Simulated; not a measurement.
TiOs (CsCl type), relaxed and computed with several functionals (plane waves, PAW).

```
functional  a (Å)  ΔH_f (eV/atom)
----------  -----  --------------
r²SCAN      3.080           -0.81
LDA         3.040           -0.71
PBEsol        ___             ___
```

Question: Fill in the missing entries.

Answer: 
- PBEsol, a (Å): 3.062
- PBEsol, ΔH_f (eV/atom): -0.70

Standing as an ambient phase not checked: TiOs, CsCl type. All cells were relaxed under the symmetry of their starts (and spin orders); stability against distortions was not tested throughout. Rows with no word on spin ran without spin polarisation. Scalar-relativistic: spin–orbit coupling is off unless named, which matters more the heavier the elements.

Potentials: the later of the program's two PAW sets.

The program is a plane-wave DFT code.

Formation energies count from the lowest solids of the elements computed at the same level, not from gases.
